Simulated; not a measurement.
MoSe$_{2}$:
Space group P6₃/mmc (No. 194); a = b = 3.307 Å, c = 13.165 Å, α = β = 90.00°, γ = 120.00°

```json
[
 {"atom": "Mo", "site": "2c", "symmetry": "-6m2", "x": "0.3333", "y": "0.6667", "z": "0.2500"},
 {"atom": "Se", "site": "4f", "symmetry": "3m.", "x": "0.6667", "y": "0.3333", "z": "0.1243"}
]
```

Relaxed with r²SCAN+D4.

**Question.** Give the optical modes at the zone centre with their infrared activity from DFPT, the unnamed program at the r²SCAN+D4 level (PAW).

**Answer.** Transverse frequencies, without the LO–TO term; a row sums one degenerate level.

```tsv
ω (cm⁻¹)	degeneracy	IR ((D/Å)²/amu)	activity	symmetry
23	2	0.00	IR-inactive	E2g
41	1	0.00	IR-inactive	B1g
168	2	0.00	IR-inactive	E2u
170	2	0.00	IR-inactive	E1g
244	1	0.00	IR-inactive	B2u
248	1	0.00	IR-inactive	A1g
287	2	0.00	IR-inactive	E2g
287	2	4.04	IR	E1u
353	1	0.45	IR	A2u
355	1	0.00	IR-inactive	B1g
```

**Question.** How high does the top mode go among those that the LO–TO term moves?

**Answer.** 291 cm⁻¹ for q along x, 291 cm⁻¹ for q along y, 355 cm⁻¹ for q along z.

Space group P6_3/mmc. The r²SCAN+D4 relaxation kept the symmetry of its start; of distortions, only those at the zone centre were tested. The run is not spin-polarised.

Potentials: the earlier of the program's two PAW sets.
